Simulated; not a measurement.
Zr:
```cif
data_Zr3
_chemical_formula_sum 'Zr3'
_space_group_name_H-M_alt 'P6/mmm'
_space_group_IT_number 191
_space_group_name_Hall '-P 6 2'
_cell_length_a 5.04266
_cell_length_b 5.04266
_cell_length_c 3.14895
_cell_angle_alpha 90.000
_cell_angle_beta 90.000
_cell_angle_gamma 120.000
loop_
_atom_site_label
_atom_site_type_symbol
_atom_site_symmetry_multiplicity
_atom_site_Wyckoff_symbol
_atom_site_fract_x
_atom_site_fract_y
_atom_site_fract_z
_atom_site_occupancy
Zr1 Zr 1 a 0.00000 0.00000 0.00000 1
Zr2 Zr 2 d 0.33333 0.66667 0.50000 1
```

Relaxed with PBE.

Question: Which orbitals make up the states near the Fermi level in PBE (plane waves, PAW)?

Answer: Within 0.5 eV of the Fermi level: Zr 4d 89 %, Zr 5s 6 %. Projections are on Löwdin-orthogonalised atomic valence shells; empty p or d shells of many metals are not among them.

Question: Tabulate the density of states.

Answer: States/eV per cell of 3 atoms, in 0.25 eV bins, energy from the Fermi level.

```csv
E (eV),total,Zr 4d,Zr 5s,Zr 4p
-5.70,0.00,0.00,0.00,0.00
-5.45,0.05,0.00,0.04,0.00
-5.20,0.15,0.00,0.14,0.00
-4.95,0.22,0.00,0.20,0.00
-4.70,0.28,0.00,0.25,0.01
-4.45,0.34,0.01,0.30,0.01
-4.20,0.41,0.02,0.36,0.01
-3.95,0.50,0.04,0.42,0.02
-3.70,0.62,0.08,0.50,0.02
-3.45,0.89,0.20,0.63,0.03
-3.20,0.82,0.23,0.54,0.03
-2.95,1.82,0.90,0.84,0.04
-2.70,3.78,2.57,1.10,0.06
-2.45,2.44,1.81,0.56,0.03
-2.20,4.13,3.27,0.75,0.06
-1.95,3.17,2.69,0.40,0.05
-1.70,4.43,3.90,0.39,0.07
-1.45,4.36,3.96,0.26,0.07
-1.20,3.54,3.28,0.15,0.05
-0.95,3.96,3.64,0.14,0.06
-0.70,5.01,4.52,0.21,0.08
-0.45,4.34,3.86,0.21,0.07
-0.20,1.90,1.67,0.12,0.02
0.05,3.39,3.00,0.23,0.04
0.30,4.20,3.77,0.28,0.04
0.55,3.66,3.27,0.22,0.03
0.80,4.07,3.56,0.28,0.04
1.05,4.51,4.00,0.21,0.03
1.30,7.51,6.76,0.25,0.06
1.55,4.82,4.35,0.16,0.04
1.80,3.52,3.23,0.14,0.02
2.05,2.49,2.32,0.09,0.01
```

This is a known high-pressure phase of the composition, computed here at zero pressure and temperature. The PBE relaxation kept the symmetry of its start; whether a distortion lowers the energy is not shown. No spin polarisation was allowed. Spin–orbit coupling is left out wherever it is not named.

Potentials: the earlier of the program's two PAW sets.
